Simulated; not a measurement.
Ti₃C₂S₂:
```
CELL_PARAMETERS angstrom
      3.14853     0.00000     0.00000
     -1.57427     2.72671     0.00000
      0.00000     0.00000    42.00000
ATOMIC_POSITIONS crystal
  S  0.00000 0.00000 0.40417
  Ti 0.33333 0.66667 0.44170
  C  0.66667 0.33333 0.47015
  Ti 0.00000 0.00000 0.50000
  C  0.33333 0.66667 0.52985
  Ti 0.66667 0.33333 0.55830
  S  0.00000 0.00000 0.59583
```
Free-standing layer in the xy plane with vacuum along z and no interaction between images.

In-plane strain on the PBE-relaxed layer, atoms relaxed; PBE (plane waves, PAW). Strained cells keep their symmetry and size, so buckling under compression is not allowed; words on stability below refer to the unstrained layer.

| strain x / y (%) | ΔE (meV/atom) | tension xx (N/m) | tension yy (N/m) | thickness (Å) | work function (eV) |
|---|---|---|---|---|---|
| -2 / -2 | 11.4 | -7.89 | -7.89 | 8.15 | 6.08 |
| -1 / 0 | 1.0 | -2.52 | -1.01 | 8.08 | 6.20 |
| 0 / 0 | 0.0 | 0.00 | 0.00 | 8.05 | 6.24 |
| 1 / 0 | 1.0 | 2.63 | 0.75 | 8.02 | 6.25 |
| 2 / 2 | 9.7 | 6.08 | 6.08 | 7.93 | 6.24 |

Space group P-3m1 (M3X2T2 MXene-type). The layer was typed in or built on a layer type; whether it exists free-standing was not checked. Symmetry was held in the PBE relaxation; its stability against distortions is not shown here. The run is not spin-polarised.

Potentials: the later of the program's two PAW sets.
